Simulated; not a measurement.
ScAu (CsCl type)

```yaml
crystal:
  lattice:
    - [3.31979, 0.00000, 0.00000]
    - [0.00000, 3.31979, 0.00000]
    - [0.00000, 0.00000, 3.31979]
  atoms:
    - { symbol: Sc, position: [0.50000, 0.50000, 0.50000] }
    - { symbol: Au, position: [0.00000, 0.00000, 0.00000] }
```

The slice is a {100} plane (indices of the conventional cell) through the point (0.500, 0.500, 0.500) (fractional), spanned by u = [100] and v = [010] in vectors of this cell: u (3.32 Å) and v (3.32 Å, at 90° to u). It covers one period; positions are fractions (u, v).

Computed with LDA (plane waves to 420 eV, PAW, scalar-relativistic). k mesh 14×14×14. Near the nuclei the fields are pseudised (PAW); where an atom keeps semicore shells as valence, they peak there. ScAu is run without spin polarisation. ScAu was relaxed with its symmetry unable to fall. Spin-orbit coupling is left out, though Au is heavy.

Question: Predict the map of the electron localisation function (ELF) on the slice.

Answer: 
```
|xxxxx@@%+:      .      :+%@@xxxx|
|xxxxx@@%+:     ...     :+%@@xxxx|
|xxxx@@@#=.    .....    .=#@@@xxx|
|xxx@@@%*-.    .:::.    .-*%@@@xx|
|@@@@@@#=:    .:::::.    :=#@@@@@|
|@@@@%#+:.   .::---::.   .:+#%@@@|
|%%%#*=:.   ..:-----:..   .:=*#%%|
|*++=-:.   ..:-------:..   .:-=++|
|:::..    ..::-------::..    ..::|
|        ..::---------::..       |
|       ..::-----------::..      |
|      ..::-------------::..     |
|     .::-----------------::.    |
|   ..::-------------------::..  |
|  ..::---------------------::.. |
|....::----------:----------::...|
|  ..::---------------------::.. |
|   ..::-------------------::..  |
|     .::-----------------::.    |
|      ..::-------------::..     |
|       ..::-----------::..      |
|        ..::---------::..       |
|:::..    ..::-------::..    ..::|
|*++=-:.   ..:-------:..   .:-=++|
|%%%#*=:.   ..:-----:..   .:=*#%%|
|@@@@%#+:.   .::---::.   .:+#%@@@|
|@@@@@@#=:    .:::::.    :=#@@@@@|
|xxx@@@%*-.    .:::.    .-*%@@@xx|
|xxxx@@@#=.    .....    .=#@@@xxx|
|xxxxx@@%+:     ...     :+%@@xxxx|
|xxxxx@@%+:      .      :+%@@xxxx|
|xxxxx@@%*:      .      :*%@@xxxx|
```
Scale: ten equal steps from 0.05 (start of ' ') to 0.75 (end of '@'), in the order ' .:-=+*#%@'. Values: electron localisation function (ELF). The map has 32 points along u (one character each, u = 0 at the left) and 32 along v (v = 0 in the bottom row). Points within 0.5 Å of a nucleus are blanked (x), as the pseudised field means little there.
